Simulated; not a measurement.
Ti₄NiS₈:
```
Ti4NiS8
1.0
    5.69608     3.41681     0.00000
   -5.69608     3.41681     0.00000
   -5.64799     0.00000     5.89720
Ti Ni S
4 1 8
Direct
  0.25699   0.25699   0.50000
  0.74301   0.74301   0.50000
  0.73967   0.26033   0.99659
  0.26033   0.73967   0.00341
  0.00000   0.00000   0.00000
  0.03382   0.96618   0.32611
  0.96618   0.03382   0.67389
  0.54448   0.45552   0.33489
  0.45552   0.54448   0.66511
  0.45094   0.03763   0.16668
  0.54906   0.96237   0.83332
  0.03763   0.45094   0.83332
  0.96237   0.54906   0.16668
```
The run started spin-polarised and ended ferrimagnetic, with the Ti moments (↓) opposite to that of Ni (↑).

Relaxed with r²SCAN. Special points in fractions of this cell's reciprocal vectors: Γ (0.000, 0.000, 0.000); C (0.422, 0.422, 0.000); C2 (-0.422, 0.578, 0.000); Y2 (-0.500, 0.500, 0.000); M2 (-0.500, 0.500, 0.500); D (-0.256, 0.744, 0.500); D2 (0.256, 0.256, 0.500); A (0.000, 0.000, 0.500); L2 (0.000, 0.500, 0.500); V2 (0.000, 0.500, 0.000).

List the band energies nearest the Fermi level at these points for plane-wave PAW r²SCAN.

In eV from the Fermi level; about four levels below and three above (degenerate sets whole), none deeper than 8.9 eV; points with the same levels are listed once.

| k | below | above |
|---|---|---|
| Γ ↑ | -0.78 -0.77 -0.30 -0.24 | 0.19 0.53 0.53 |
| C ↑ | -2.06 -1.98 -1.42 -1.14 | 0.42 0.66 0.78 |
| Y2 ↑ | -2.01 -1.86 -1.40 -1.05 | 0.21 0.50 0.90 |
| M2 ↑ | -1.38 -0.53 -0.39 -0.27 | 0.22 0.24 0.44 |
| D ↑ | -1.99 -1.73 -1.29 -1.05 | 0.60 0.65 0.80 |
| A ↑ | -1.78 -1.66 -1.36 -0.59 | 0.37 0.39 0.89 |
| L2 ↑ | -1.71 -1.45 -1.02 -0.62 | 0.10 0.43 0.90 |
| V2 ↑ | -2.01 -1.87 -1.39 -1.20 | 0.39 0.41 0.89 |
| Γ ↓ | -0.53 -0.49 -0.35 -0.03 | 0.15 0.63 0.70 |
| C ↓ | -1.61 -1.19 -0.50 -0.08 | 0.27 0.53 0.66 |
| Y2 ↓ | -1.84 -1.61 -1.20 -0.61 | 0.01 0.03 0.56 |
| M2 ↓ | -1.06 -0.52 -0.32 -0.03 | 0.12 0.14 0.87 |
| D ↓ | -1.62 -1.38 -0.17 -0.04 | 0.43 0.54 0.56 |
| A ↓ | -1.63 -1.55 -1.46 -0.03 | 0.02 0.22 0.64 |
| L2 ↓ | -1.42 -1.36 -0.17 -0.02 | 0.09 0.66 0.67 |
| V2 ↓ | -1.61 -1.27 -0.37 -0.01 | 0.15 0.53 0.60 |

Space group C2/m. The first step of the workflow began from a Materials Project structure, measured or hypothetical; the Crystallography Open Database copy checked does not list it. Whether it is the stable phase at ambient conditions was not checked. Symmetry was held in the r²SCAN relaxation; whether a distortion lowers the energy is not shown. Magnetic state: ferrimagnetic, the only order run, not a proven ground state. Other orbital occupations within this spin state were not tried. No Hubbard U is applied. For itinerant 3d metals, meta-GGAs of the SCAN family and hybrids are commonly reported to give too large moments. The compound may be a true metal, but semilocal functionals without U, or a wrong spin order, can also close a gap. Point labels and valley counts follow the cell and symmetry of the run.

Potentials: the later of the program's two PAW sets.
